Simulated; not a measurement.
The relaxed structure here is a generated cell of Ti: the first start was made by placing the elements on the sites of a structure type, and the end was not matched to a known phase here, so it may be hypothetical. Known forms of Ti include space group No. 194.

A relaxed structure of Ti. Space group Fm-3m (No. 225), fcc (Cu type). Method: r2SCAN (plane waves to 500 eV, PAW, scalar-relativistic).

Space group Fm-3m (No. 225); a = b = c = 4.1113 Å, α = β = γ = 90.00°

```csv
atom,site,symmetry,x,y,z
Ti,4a,m-3m,0.0000,0.0000,0.0000
```
(The calculation used a cell of 1 atom; values per cell refer to that cell.)

```yaml
volume_per_atom: 17.37 Å³
density: 4.58 g/cm³
band_gap: no gap (metallic)
Density of states at the Fermi level: about 1.7 states/eV/atom (0.05 eV Fermi–Dirac broadening, 19×19×19 k-mesh)
shortest_distances: Ti–Ti 2.91 Å
k-mesh: 19×19×19
```

Band energies at high-symmetry points (eV from the Fermi level; labels of this space group; no spin-orbit coupling), from −5 eV up to 2.5 eV:

```
point                energies
-----  ----------------------
Γ              1.00 1.00 1.00
X                 -2.64 -1.77
U            -1.74 -1.29 0.66
K            -1.74 -1.29 0.66
L        -2.70 0.46 0.93 0.93
W      -1.55 -0.41 -0.41 2.39
```

The calculation was run without spin polarisation.

The start was a two-atom cell with only inversion symmetry (P-1), so the fcc symmetry was reached in the relaxation and not imposed at its start.

It was reached from a disturbed copy of a Pm-3m (No. 221) cell (simple cubic type), against which it lies -0.84 eV/atom.
